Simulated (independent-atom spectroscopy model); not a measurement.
X-ray reflectivity of BaTiO₃ / GaAs / CeO₂ / WO₃ / GaN

Simulated: specular X-ray reflectivity by Parratt recursion with Névot-Croce roughness and Henke factors; no beam divergence or background; θ is the grazing angle of incidence, not 2θ. Photon energy 10000 eV; layers from the top.

```
 layer  density (g/cm³)  thickness (nm)  roughness of its top (nm)
BaTiO₃             5.81            2.17                       0.72
  GaAs             5.19            2.14                        0.2
  CeO₂             6.37            2.93                       0.19
   WO₃             6.27            20.5                        0.5
   GaN             6.15       substrate                       0.55
```

(θ (°), log₁₀ R): (0.080, -0.02), (0.110, -0.03), (0.140, -0.04), (0.170, -0.05), (0.200, -0.07), (0.230, -0.11), (0.260, -0.42), (0.290, -0.79), (0.320, -1.23), (0.350, -1.37), (0.380, -1.68), (0.410, -2.06), (0.440, -2.22), (0.470, -2.48), (0.500, -2.95), (0.530, -3.00), (0.560, -2.91), (0.590, -3.01), (0.620, -2.98), (0.650, -2.84), (0.680, -2.81), (0.710, -2.89), (0.740, -2.94), (0.770, -2.92), (0.800, -2.96), (0.830, -3.08), (0.860, -3.21), (0.890, -3.28), (0.920, -3.34), (0.950, -3.48), (0.980, -3.69), (1.010, -3.82), (1.040, -3.89), (1.070, -4.03), (1.100, -4.26), (1.130, -4.45), (1.160, -4.49), (1.190, -4.58), (1.220, -4.82), (1.250, -5.10)

The reflectivity stays below one half from 0.26° on. Away from its ends the grid shows 2 minima deeper than 0.02 in log₁₀ R, and log₁₀ R is -5.1 at 1.25°.
